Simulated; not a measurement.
Computed with DFT PBE, scalar-relativistic, plane waves, PAW. All cells share a 420 eV cutoff and Γ-centred k meshes spaced about 0.3 Å⁻¹ or finer (0.25 for metals, 2π included). No spin polarisation.

A search for WBr4F2 relaxed 21 candidates briefly (structure types from databases with the species swapped and cells proposed by chemical analogy, of up to 14 atoms) and refined the best few, then tested the leader with random kicks.

The zero of energy is the elements' standard structures at the same level (F₂ as a molecule); no fitted shifts are applied. The references include crystalline Br.

Problem. Which structure came out lowest?

Solution. Space group P-1 (No. 2), triclinic, a = 6.763 Å, b = 6.851 Å, c = 6.881 Å, α = 97.4°, β = 115.4°, γ = 115.4°. Around W lie 2 F at 1.87 Å and 4 Br at 2.47 Å; Br on its first site is surrounded by 1 W at 2.47 Å; Br on its second site has 1 W at 2.47 Å; F has 1 W at 1.87 Å. It came from a cell proposed by chemical analogy (P-1). The next of the refined candidates, in I4/mmm (No. 139), is level with it within the noise. Its energy over the elements is −1.225 eV/atom, and it has a gap of 1.00 eV on the mesh. Its phonons weren't computed. With its atoms moved at random it came back. 1 other screened cell within 0.15 eV/atom of the leader went unrefined.

```cif
data_structure
_symmetry_space_group_name_H-M 'P-1'
_symmetry_Int_Tables_number 2
_cell_length_a 6.7630
_cell_length_b 6.8506
_cell_length_c 6.8805
_cell_angle_alpha 97.361
_cell_angle_beta 115.401
_cell_angle_gamma 115.422
_cell_volume 240.28
loop_
_atom_site_label
_atom_site_type_symbol
_atom_site_symmetry_multiplicity
_atom_site_Wyckoff_symbol
_atom_site_fract_x
_atom_site_fract_y
_atom_site_fract_z
_atom_site_occupancy
W1 W 1 a 0.00000 0.00000 0.00000 1
Br1 Br 2 i 0.12123 0.82708 0.28960 1
Br2 Br 2 i 0.53614 0.70257 0.82447 1
F1 F 2 i 0.01469 0.80262 0.79969 1
```

It is the lowest that this search found, not a proven ground state; larger cells weren't tried, and a mixture of other phases may lie lower. Weakly bound directions are ill-defined at this level, which has no dispersion term. Spin–orbit coupling, which can matter for W, is left out. Kohn–Sham gaps at this level usually fall short of measured ones. The reference form of Br is held partly by dispersion forces, which this level lacks. The runs of the search kept here took about 380 CPU minutes on Intel(R) Xeon(R) Processor @ 2.50GHz (Skylake/Cascade Lake), a shared host. Some candidate types were left out of the draw beforehand, so a known form may be missing.
